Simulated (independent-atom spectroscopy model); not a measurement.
## Electron backscattering and penetration of LiCrSiO₄

Material: LiCrSiO₄, density 3.568 g/cm³ (from a DFT-relaxed cell). Monte Carlo simulation with 6000 electron tracks, free-atom Dirac elastic cross sections and the Joy-Luo stopping power; no straggling, secondaries or channelling.

Input settings:

```yaml
task: "sem"
elements: ["Li", "Cr", "Si", "O"]
counts: [1, 1, 1, 4]
density: 3.568   # g/cm^3
beam_energy: [5, 7, 10]   # keV
tilt: 70   # deg
```

Beam tilt 70° from the normal.

```tsv
beam (keV)	backscatter coefficient	mean exit energy / beam energy	depth holding 99 % of tracks (nm)	median deposition depth (nm)	radius holding 90 % of exits (nm)
5	0.47	0.74	190	46	150
7	0.47	0.75	340	82	260
10	0.46	0.76	620	150	460
```

Run: 0.36 s of CPU time on 1 thread of Intel(R) Xeon(R) Processor @ 2.60GHz (shared host), peak memory 0.87 GiB.
